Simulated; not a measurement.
Here is the system:

Ga2O3:
```xyz
10
Lattice="2.5005 1.4437 4.4830 -2.5005 1.4437 4.4830 0.0000 -2.8873 4.4830" Properties=species:S:1:pos:R:3 pbc="T T T"
Ga     0.0000     0.0000    11.5085
Ga     0.0000     0.0000     1.9403
Ga     0.0000     0.0000     8.6648
Ga     0.0000     0.0000     4.7841
O      0.7571     1.5760     5.6037
O     -0.7571    -1.5760     7.8452
O     -1.7434    -0.1323     5.6037
O      1.7434     0.1323     7.8452
O      0.9863    -1.4437     5.6037
O     -0.9863     1.4437     7.8452
```

This is the PBEsol-relaxed structure. x, y and z are the axes in which the lattice vectors are written.

All from PBEsol in a plane-wave PAW code, unless another level is named. Estimate the Poisson's ratio.

0.31.

Predict the elastic constants (relaxed ions, GPa).

C11 = 383, C12 = 176, C13 = 130, C14 = 16.5, C33 = 345, C44 = 81.8.

Space group R-3c (corundum). The cell was relaxed with PBEsol under the symmetry of its start.

Potentials: the earlier of the program's two PAW sets. The files were generated under PBE; for other functionals the program regenerates the frozen cores, and for LDA and PBEsol the local potential too.
